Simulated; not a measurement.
**Question.** Each is relaxed and computed with PBE in a plane-wave PAW code. Which is the only metal?
A. Ni3Ge, Cu3Au type
B. GeO2, rutile
C. GeTe, R3m (Ge on 3a, Te on 3a)
D. ZnGeN2, Pna2_1 (Zn on 4a, Ge on 4a, N on 4a, N on 4a)

**Answer.** A, Ni3Ge, Cu3Au type. Ni3Ge: metal; GeO2: gap 1.22 eV (direct); GeTe: gap 0.56 eV (indirect); ZnGeN2: gap 1.65 eV (direct). Standing as an ambient phase not checked: Ni3Ge, Cu3Au type. Weakly bound layers, chains or molecules computed without a dispersion correction, so cells and soft constants are ill determined: GeTe, R3m (Ge on 3a, Te on 3a). All cells were relaxed under the symmetry of their starts (and spin orders); stability against distortions was not tested throughout. Rows with no word on spin ran without spin polarisation. Spin–orbit coupling is left out wherever it is not named.

Potentials: the earlier of the program's two PAW sets.
